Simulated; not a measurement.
Bi$_{2}$Te$_{3}$:
```xyz
5
Lattice="2.2008 1.2706 10.5341 -2.2008 1.2706 10.5341 0.0000 -2.5413 10.5341" Properties=species:S:1:pos:R:3 pbc="T T T"
Bi     0.0000     0.0000    19.0245
Bi     0.0000     0.0000    12.5779
Te     0.0000     0.0000    24.8220
Te     0.0000     0.0000     6.7804
Te     0.0000     0.0000     0.0000
```

Relaxed with r²SCAN+D4. Special points in fractions of this cell's reciprocal vectors: Γ (0.000, 0.000, 0.000); T (0.500, 0.500, 0.500); H2 (0.824, 0.176, 0.500); H0 (0.500, -0.176, 0.176); L (0.500, 0.000, 0.000); S0 (0.338, -0.338, 0.000); S2 (0.662, 0.000, 0.338); F (0.500, 0.000, 0.500).

**Question.** List the band energies nearest the Fermi level at these points for DFT-r²SCAN+D4 with spin–orbit coupling with PAW potentials.

**Answer.** In eV from the Fermi level; about four levels below and three above (degenerate sets whole), none deeper than 8.9 eV; points with the same levels are listed once.

```json
[
 {"k": "Γ", "below": "-0.53 -0.53 -0.16 -0.16", "above": "0.10 0.10 1.06 1.06"},
 {"k": "T", "below": "-0.67 -0.67 -0.12 -0.12", "above": "0.14 0.14 0.86 0.86"},
 {"k": "H2", "below": "-0.93 -0.93 -0.68 -0.68", "above": "1.23 1.23 2.04 2.04"},
 {"k": "L", "below": "-0.95 -0.95 -0.42 -0.42", "above": "0.68 0.68 1.92 1.92"},
 {"k": "S0", "below": "-1.07 -1.07 -0.65 -0.65", "above": "1.24 1.24 2.17 2.17"},
 {"k": "F", "below": "-1.19 -1.19 -0.85 -0.85", "above": "1.05 1.05 1.82 1.82"}
]
```

Space group R-3m. Symmetry was held in the r²SCAN+D4 relaxation.

Potentials: the earlier of the program's two PAW sets. The files were generated under PBE; for other functionals the program regenerates the frozen cores, and for LDA and PBEsol the local potential too.
